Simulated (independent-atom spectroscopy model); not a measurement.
Model calculation of the angle-resolved photoelectron peak ratio of a uniform film on a substrate, with effective attenuation lengths from TPP-2M inelastic mean free paths (nominal band gaps) corrected for elastic scattering by the single-scattering albedo, Dirac-Hartree-Slater cross sections, magic-angle geometry in the dipole approximation. Angles are from the surface normal. Film AlAs (3.52 g/cm³) on SrTiO₃ (5.12 g/cm³), photon energy 1486.7 eV, peaks As 3p3/2 (film) and O 1s (substrate).

Attenuation lengths: 2.63 nm for the film peak in the film, 1.96 nm for the substrate peak in the film and 1.58 nm in the substrate.

Task: The model is R = R∞·[1 − exp(−d/(L_f cos θ))]/exp(−d/(L_s cos θ)), with L_f and L_s the lengths of the film and substrate peaks in the film, and R∞ = 0.6302 the ratio of the two bulk signals. How thick is the film?

| emission angle (°) | film/substrate ratio |
| --- | --- |
| 0 | 1.10 |
| 10 | 1.13 |
| 20 | 1.23 |
| 30 | 1.43 |
| 40 | 1.81 |
| 45 | 2.14 |
| 50 | 2.63 |
| 55 | 3.42 |

Result: d = 2.2 nm. At normal emission 1 − exp(−d/L_f) = 0.567 and exp(−d/L_s) = 0.326, which gives R ≈ 1.10.
